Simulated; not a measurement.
Polymorphs of LuAg3O3

These are results of an electronic-structure code, DFT PBE, scalar-relativistic, plane waves, PAW, not measurements. Settings: cutoff 420 eV, Γ-centred meshes spaced at most about 0.3 Å⁻¹, and about 0.25 Å⁻¹ or finer for metals (2π included), Gaussian smearing. No spin polarisation.

Formation energies are uncorrected and refer to the elements' standard structures at the same level (O₂ as a molecule).

These are static total energies at zero pressure. Only the structures computed here compete, so a lower one can exist. For metals, differences of a few meV/atom aren't resolved. Kohn–Sham gaps at this level usually fall short of measured ones. The zero gap of P3m1 may come from the functional, which often closes small gaps. A magnetic state wasn't ruled out in cells without spin, among them Pm, P4/mbm, I4mm.

Invented guesses were relaxed alike, and ends that match in structure were merged. ΔE counts from the first row. Coordination counts O atoms around Ag and Lu (those within 1.25 times the shortest such distance or 1.15 times the sum of covalent radii, 1.27 where that leaves under three; a plus sign parts nearer from farther groups; a slash parts the counts of unlike sites). The ends were matched against large subsets of the Crystallography Open Database and the Materials Project, so a missing match doesn't prove that a structure is unreported.

```tsv
#	reached from	type and space group	atoms	Å³/atom	coordination	ΔE (meV/atom)	gap on mesh (eV)	in databases
1	Lu/Ag ordered on a cell of SnO and O/vacancy on O, changed on relaxing	Pm (No. 6)	7	15.1	Lu 6, Ag 2/3/2+2	0	0.00	no match
2	a cell proposed by chemical analogy	P3m1 (No. 156)	7	16.5	Lu 6, Ag 1/2/3	11	0.00	no match
3	a cell proposed by chemical analogy	P4/mbm (No. 127)	14	14.4	Lu 6, Ag 2+2/4	51	0.04	no match
4	a cell proposed by chemical analogy	R-3c (No. 167)	14	15.0	Lu 6, Ag 2+2	59	0.17	no match
5	random cell	I4mm (No. 107)	7	15.1	Lu 5, Ag 3/4	89	0.00	no match
```

The lowest: Space group Pm (No. 6), monoclinic, a = 3.480 Å, b = 4.478 Å, c = 6.915 Å, β = 102.1°. Around Lu lie 6 O at 2.21–2.33 Å and 7 Ag at 3.30–3.40 Å; around Ag on its first site lie 2 O at 2.06–2.08 Å, 6 Ag at 2.88–3.10 Å, 1 O at 3.29 Å, 1 Lu at 3.40 Å and 1 O at 3.42 Å; Ag on its second site has 2 O at 2.26 Å, 2 O at 2.46–2.52 Å, 3 Ag at 2.88–2.96 Å and 4 Lu at 3.35–3.39 Å; around Ag on its third site lie 3 O at 2.42–2.53 Å, 5 Ag at 2.94–3.10 Å and 2 Lu at 3.30 Å; O on its first site has 1 Ag at 2.08 Å, 2 Ag at 2.26 Å and 2 Lu at 2.29–2.33 Å; 2 more sites not described. Its energy over the elements is −1.22 eV/atom. A negative formation energy is needed for stability but isn't enough: competing phases decide. An observed structure of this formula, if there is one, may be missing.

```cif
data_structure
_symmetry_space_group_name_H-M 'Pm'
_symmetry_Int_Tables_number 6
_cell_length_a 3.4797
_cell_length_b 4.4778
_cell_length_c 6.9154
_cell_angle_alpha 90.000
_cell_angle_beta 102.089
_cell_angle_gamma 90.000
_cell_volume 105.36
loop_
_atom_site_label
_atom_site_type_symbol
_atom_site_symmetry_multiplicity
_atom_site_Wyckoff_symbol
_atom_site_fract_x
_atom_site_fract_y
_atom_site_fract_z
_atom_site_occupancy
Lu1 Lu 1 a 0.48653 0.00000 0.51870 1
Ag1 Ag 1 a 0.95875 0.00000 0.00236 1
Ag2 Ag 1 b 0.86263 0.50000 0.24944 1
Ag3 Ag 1 b 0.35356 0.50000 0.84907 1
O1 O 1 a 0.88517 0.00000 0.29339 1
O2 O 1 a 0.07161 0.00000 0.72141 1
O3 O 1 b 0.45976 0.50000 0.51362 1
```

The second: Space group P3m1 (No. 156), trigonal, a = 3.401 Å, c = 11.493 Å. Around Lu lie 6 O at 2.23–2.24 Å; Ag on its first site is surrounded by 1 O at 2.16 Å; around Ag on its second site lie 2 O at 2.05–2.10 Å; O on its first site has 1 Ag at 2.16 Å and 3 Lu at 2.24 Å; 3 more sites not described. Counting O atoms around Ag and Lu, the first has Lu 6, Ag 2/3/2+2 and the second has Lu 6, Ag 1/2/3. Cells relaxed within their symmetry can be saddle points.

```
CELL_PARAMETERS angstrom
3.40137 0.00000 0.00000
-1.70068 2.94567 0.00000
0.00000 0.00000 11.49281
ATOMIC_POSITIONS crystal
Lu 0.00000 0.00000 0.00855
Ag 0.66667 0.33333 0.72699
Ag 0.33333 0.66667 0.28306
Ag 0.00000 0.00000 0.54956
O 0.66667 0.33333 0.91454
O 0.33333 0.66667 0.10071
O 0.33333 0.66667 0.46158
```

Some structure types and database cells were kept out of the candidates from the start, so a known form may be missing.
